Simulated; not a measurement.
According to DFT-PBE with PAW potentials, MoSe₂ in the CdI2 type structure (P-3m1) relaxes to a = 3.288 Å, c = 7.308 Å. Mo has 6 nearest neighbours from 2.56 Å (octahedral); Se has 3 nearest neighbours from 2.56 Å (trigonal pyramidal). Against the elements it lies at -0.45 eV/atom, with no fitted shifts.

Electronic character: metallic (no gap).

The cell is a constructed one: a structure type filled with these elements; the Crystallography Open Database copy checked does not list it. It is not the phase usual at ambient conditions (space group No. 194). The cell was relaxed with PBE under the symmetry of its start; its stability against distortions is not shown here. The run is not spin-polarised. A crystal of weakly bound layers computed without a dispersion correction: the cell and the soft elastic constants depend strongly on that. The references are the lowest solids computed at this level, not always the standard phases. Scalar-relativistic: spin–orbit coupling is off unless named, which matters more the heavier the elements.

Potentials: the later of the program's two PAW sets.
